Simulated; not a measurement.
**CsCl-type RaTe**

Method: PBE with spin–orbit coupling; two-component spinors; PAW, 600 eV, Γ-centred 6×6×6 mesh, 0.05 eV Gaussian smearing; PAW files: the program's generated set soft_2.

```
Ra Te
1.0
     4.35122    0.00000    0.00000
     0.00000    4.35122    0.00000
     0.00000    0.00000    4.35122
Ra Te
1 1
Direct
  0.00000 0.00000 0.00000
  0.50000 0.50000 0.50000
```

This is a trial structure: the heavier alkaline earths' oxides and chalcogenides take the rock-salt structure.

At this volume the pressure is -0.14 GPa; it isn't quite the equilibrium of this level of theory.

The cell has space group Pm-3m (read at 0.01 Å). In it the stress is -0.14, -0.14, -0.14, 0.00, 0.00, 0.00 GPa and the largest force component 0.000 eV/Å. Each change below starts from this cell, without further relaxation. Stress is in GPa, positive in compression, in the order xx, yy, zz, yz, xz, xy; energies are counted from the cell above.

**Question.** What happens when atom 1 (Ra) is moved by 0.20 Å along x?

**Answer.** The energy changes by 19.2 meV per cell, and the force on it along the shift is -0.199 eV/Å (−F/u = 0.99 eV/Å²). Stress: 0.09, 0.13, 0.13, 0.00, 0.00, 0.00. The gap on the mesh goes from 1.03 eV to 1.05 eV.
```tsv
atom	Fx (eV/Å)	Fy	Fz
Ra1	-0.199	0.000	0.000
Te2	0.199	0.000	0.000
```
In a harmonic crystal the energy would rise by −½F·u = ½ × 0.99 × 0.20² eV = 19.9 meV, close to the run's value; the rest is anharmonic or numerical.

**Question.** What stress follows from an engineering strain of -2 % in xx, atoms carried along?

**Answer.** 1.36, 0.03, 0.03, 0.00, 0.00, 0.00 GPa; the energy changes by 6.2 meV per cell. The gap on the mesh goes from 1.03 eV to 0.88 eV.
The change of the stress over the strain gives a clamped-atom stiffness of about 75 GPa for this component, a secant value that lies under the elastic constant in tension and over it in compression, by several per cent for each per cent of strain.
In a harmonic crystal the energy would rise by V(½Cε² − σ₀ε), with σ₀ the stress of the unstrained cell, = 6.3 meV, which matches.

Semilocal functionals underestimate band gaps, commonly by a third or more.

Cost: 3 timed runs behind this (inputs of 2 atoms) took 52 to 81 s of wall time each, on 4 threads (processor not recorded). The program was a development build.
